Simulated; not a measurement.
Data:

ZnS:
Space group R3m, hexagonal axes (No. 160); a = b = 3.7838 Å, c = 27.8996 Å, α = β = 90.00°, γ = 120.00°

```tsv
atom	site	symmetry	x	y	z
Zn	3a	3m	0.0000	0.0000	0.0000
Zn	3a	3m	0.0000	0.0000	0.7777
Zn	3a	3m	0.0000	0.0000	0.5554
S	3a	3m	0.0000	0.0000	0.9167
S	3a	3m	0.0000	0.0000	0.4722
S	3a	3m	0.0000	0.0000	0.6946
```
(The calculation used a cell of 6 atoms; values per cell refer to that cell.)

This is the PBEsol-relaxed structure.

Problem. All from PBEsol in a plane-wave PAW code, unless another level is named. Predict the magnitude of the largest static χ(2) component.

Solution. 27 pm/V.

Problem. Give the electronic dielectric constant ε∞ (DFPT).

Solution. 6.02 (xx = yy), 6.10 (zz).

Problem. And the Born charges (a third of the trace)?

Solution. Zn +1.92 to +1.94, S -1.93 e.

The first step of the workflow began from a Materials Project structure, measured or hypothetical; the Crystallography Open Database files this formula in space group No. 160, but the cells were not matched. It is not the phase usual at ambient conditions (space group No. 186, 216). Symmetry was held in the PBEsol relaxation; its stability against distortions is not shown here.

Potentials: the later of the program's two PAW sets.
